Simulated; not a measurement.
MgO in space group P6_3/mmc (No. 194; Mg on 2c, O on 2d) at seven volumes, DFT-LDA with PAW potentials, shape and atoms relaxed at each. One row is withheld.

```tsv
V (Å³/atom)	P (GPa)	gap on the k-mesh (eV)
9.717	16.13	3.99
10.037	9.91	3.82
10.357	4.57	3.65
10.678	-0.01	3.49
10.998	-3.93	3.34
11.318	?	?
11.639	-10.20	3.07
```

Fit the shown pressures and predict the withheld one.

P = (3/2)B₀(x^(7/2) − x^(5/2))[1 + (3/4)(B′ − 4)(x − 1)] with x = (V₀/V)^(2/3). Least squares on the six rows gives V₀ = 10.677 Å³/atom, B₀ = 141 GPa, B′ = 4.10. At V = 11.318, x = 0.9619 and P = -7.30 GPa. The run itself gave -7.31 GPa.

Do the same for the gap.

A parabola in y = ln(V/V₀) gives E_g = 3.49 + (-5.1)y + (2)y² eV; at y = 0.0583 that is 3.20 eV. The run gave 3.20 eV.

The workflow started from a Materials Project entry (that database holds measured and hypothetical structures alike); the Crystallography Open Database copy checked does not list it. It is not the phase usual at ambient conditions (space group No. 225). The cell was relaxed with LDA under the symmetry of its start; phonons on a q-mesh show no instability.

Potentials: the earlier of the program's two PAW sets. The files were generated under PBE; for other functionals the program regenerates the frozen cores, and for LDA and PBEsol the local potential too.
